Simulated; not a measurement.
**AcB in the CrB-type structure**

The computed numbers are results of PBE, scalar-relativistic (no spin polarisation) in a plane-wave PAW code at 600 eV, Γ-centred 10×10×10 mesh, 0.05 eV Gaussian smearing; PAW files: the program's generated set soft_2.

```xyz
4
Lattice="1.9545 -7.5959 0.0000 1.9545 7.5959 0.0000 0.0000 0.0000 3.3498" Properties=species:S:1:pos:R:3 pbc="T T T"
Ac    1.9545   -5.7399    0.8375
Ac    1.9545    5.7399    2.5124
B     1.9545   -0.2369    0.8375
B     1.9545    0.2369    2.5124
```

The cell came from substitution into a structure type; whether the compound takes it is for experiment to say.

**Question.** Which orbitals carry the states at the Fermi level, and how many states are there?

**Answer.** Within 0.1 eV of it: Ac 6d 69 %, B 2p 13 %, Ac 5f 9 % (shares among the projected shells). The density of states at the Fermi level is about 3.2 states/eV per cell, averaged over 0.3 eV.

Density of states (tetrahedra, averaged over 0.3 eV; states/eV per cell of 4 atoms; energy in eV from the Fermi level; projections on Löwdin-orthogonalised atomic orbitals, summed over sites):

| E | total | Ac 5f | Ac 6d | B 2p | Ac 7s | B 2s |
| --- | --- | --- | --- | --- | --- | --- |
| -7.60 | 0.8 | 0.0 | 0.1 | 0.2 | 0.0 | 0.3 |
| -7.30 | 0.5 | 0.0 | 0.1 | 0.2 | 0.0 | 0.2 |
| -7.00 | 0.6 | 0.0 | 0.1 | 0.2 | 0.0 | 0.2 |
| -6.70 | 0.5 | 0.0 | 0.1 | 0.2 | 0.0 | 0.1 |
| -6.40 | 0.5 | 0.0 | 0.1 | 0.2 | 0.0 | 0.1 |
| -6.10 | 0.4 | 0.0 | 0.1 | 0.2 | 0.0 | 0.1 |
| -5.80 | 0.4 | 0.0 | 0.1 | 0.2 | 0.0 | 0.1 |
| -5.50 | 0.4 | 0.0 | 0.1 | 0.2 | 0.0 | 0.1 |
| -5.20 | 0.4 | 0.0 | 0.1 | 0.2 | 0.0 | 0.1 |
| -4.90 | 0.4 | 0.0 | 0.0 | 0.2 | 0.0 | 0.1 |
| -4.60 | 0.4 | 0.0 | 0.0 | 0.3 | 0.0 | 0.1 |
| -4.30 | 0.6 | 0.0 | 0.1 | 0.4 | 0.1 | 0.1 |
| -4.00 | 0.7 | 0.0 | 0.1 | 0.4 | 0.1 | 0.1 |
| -3.70 | 1.2 | 0.0 | 0.2 | 0.7 | 0.1 | 0.1 |
| -3.40 | 1.4 | 0.0 | 0.2 | 0.9 | 0.2 | 0.0 |
| -3.10 | 2.1 | 0.1 | 0.3 | 1.4 | 0.2 | 0.0 |
| -2.80 | 1.6 | 0.1 | 0.3 | 0.9 | 0.2 | 0.0 |
| -2.50 | 3.2 | 0.1 | 0.9 | 1.7 | 0.2 | 0.1 |
| -2.20 | 3.1 | 0.1 | 1.2 | 1.6 | 0.1 | 0.0 |
| -1.90 | 1.8 | 0.1 | 0.8 | 0.8 | 0.1 | 0.0 |
| -1.60 | 1.6 | 0.1 | 0.8 | 0.6 | 0.1 | 0.0 |
| -1.30 | 1.9 | 0.1 | 1.0 | 0.6 | 0.1 | 0.0 |
| -1.00 | 2.7 | 0.1 | 1.5 | 0.5 | 0.4 | 0.0 |
| -0.70 | 2.9 | 0.1 | 1.7 | 0.5 | 0.4 | 0.0 |
| -0.40 | 2.1 | 0.1 | 1.4 | 0.3 | 0.2 | 0.0 |
| -0.10 | 3.2 | 0.3 | 2.2 | 0.4 | 0.2 | 0.0 |
| 0.20 | 3.4 | 0.4 | 2.2 | 0.5 | 0.1 | 0.1 |
| 0.50 | 2.9 | 0.4 | 1.8 | 0.5 | 0.1 | 0.0 |
| 0.80 | 2.5 | 0.4 | 1.4 | 0.5 | 0.1 | 0.0 |
| 1.10 | 2.4 | 0.5 | 1.3 | 0.4 | 0.1 | 0.0 |
| 1.40 | 2.3 | 0.5 | 1.3 | 0.3 | 0.1 | 0.0 |
| 1.70 | 2.6 | 0.7 | 1.4 | 0.3 | 0.1 | 0.0 |
| 2.00 | 3.1 | 0.9 | 1.5 | 0.4 | 0.1 | 0.0 |
| 2.30 | 3.9 | 1.3 | 1.8 | 0.5 | 0.1 | 0.1 |
| 2.60 | 3.5 | 1.4 | 1.4 | 0.4 | 0.1 | 0.1 |
| 2.90 | 4.5 | 1.9 | 1.8 | 0.4 | 0.1 | 0.1 |
| 3.20 | 4.4 | 2.0 | 1.6 | 0.4 | 0.1 | 0.1 |
| 3.50 | 4.1 | 2.0 | 1.5 | 0.3 | 0.1 | 0.1 |
| 3.80 | 4.1 | 2.3 | 1.2 | 0.3 | 0.1 | 0.1 |
| 4.10 | 5.2 | 3.2 | 1.3 | 0.3 | 0.2 | 0.1 |
| 4.40 | 5.9 | 3.7 | 1.4 | 0.3 | 0.2 | 0.1 |
| 4.70 | 6.7 | 4.4 | 1.6 | 0.3 | 0.2 | 0.1 |
| 5.00 | 9.1 | 6.0 | 2.1 | 0.4 | 0.2 | 0.1 |
| 5.30 | 10.5 | 7.6 | 2.1 | 0.4 | 0.1 | 0.1 |
| 5.60 | 10.9 | 8.0 | 2.0 | 0.3 | 0.2 | 0.1 |
| 5.90 | 11.1 | 8.6 | 1.6 | 0.3 | 0.2 | 0.1 |

Scalar-relativistic only: spin–orbit splittings of the heavy atoms' levels are missing.

The PBE single point behind this (4 atoms in its input) took 5 min of wall time on 2 threads (processor not recorded). The program was a development build.
